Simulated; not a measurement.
SrO (anti-NiAs type, Sr on the As sites and O on the Ni sites, P6_3/mmc) under volume change, HSE06 (plane waves, PAW), shape and atoms relaxed at each volume.

| V (Å³/atom) | E − E(relaxed) (meV/atom) | P (GPa) | gap on the k-mesh (eV) |
|---|---|---|---|
| 15.338 | 44.7 | 10.25 | 4.67 |
| 15.843 | 18.8 | 6.28 | 4.64 |
| 16.349 | 4.5 | 2.89 | 4.62 |
| 16.855 | 0.0 | 0.01 | 4.55 |
| 17.360 | 4.0 | -2.46 | 4.35 |
| 17.866 | 15.1 | -4.56 | 4.17 |
| 18.371 | 32.5 | -6.36 | 3.99 |

**Question.** What does a third-order Birch–Murnaghan fit give for V₀, B₀ and B′?

**Answer.** V₀ = 16.86 Å³/atom, B₀ = 88.7 GPa, B′ = 4.3.

**Question.** How does the gap respond to pressure near equilibrium?

**Answer.** Not with one slope: the sampled gap has a kink near the relaxed volume. On expansion it falls steeply, from 4.55 to 4.35 eV at -2.46 GPa; on compression it rises only to 4.62 eV at 2.89 GPa and then flattens. The 7×7×4 mesh misses the point M, where the conduction band minimum lies at the relaxed volume (gap 4.54 eV, almost equal to the direct gap at Γ). The gaps under compression are therefore upper bounds, and the true gap's response there can't be read from them.

The first step of the workflow began from a Materials Project structure, measured or hypothetical; the Crystallography Open Database copy checked does not list it. It is not the phase usual at ambient conditions (space group No. 225). The HSE06 relaxation kept the symmetry of its start; whether a distortion lowers the energy is not shown. Spin–orbit coupling is left out wherever it is not named.

Potentials: the later of the program's two PAW sets.
